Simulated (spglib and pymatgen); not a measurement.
Space group P-3m1 (No. 164); a = b = 4.414 Å, c = 7.206 Å, α = β = 90.00°, γ = 120.00°

```
atom  site  symmetry       x       y       z
----  ----  --------  ------  ------  ------
Ca      1a      -3m.  0.0000  0.0000  0.0000
Cd      2d       3m.  0.6667  0.3333  0.3668
As      2d       3m.  0.3333  0.6667  0.2377
```

Problem. Generate every atomic position in the conventional cell.

Solution. 5 atoms, in fractional coordinates:

```
atom       x       y       z
----  ------  ------  ------
Ca    0.0000  0.0000  0.0000
Cd    0.3333  0.6667  0.6332
Cd    0.6667  0.3333  0.3668
As    0.3333  0.6667  0.2377
As    0.6667  0.3333  0.7623
```

The structure is the DFT-relaxed one (GGA, GGA+U or r2SCAN) of Materials Project entry mp-7067. Worked out with spglib and pymatgen to 0.01 Å.
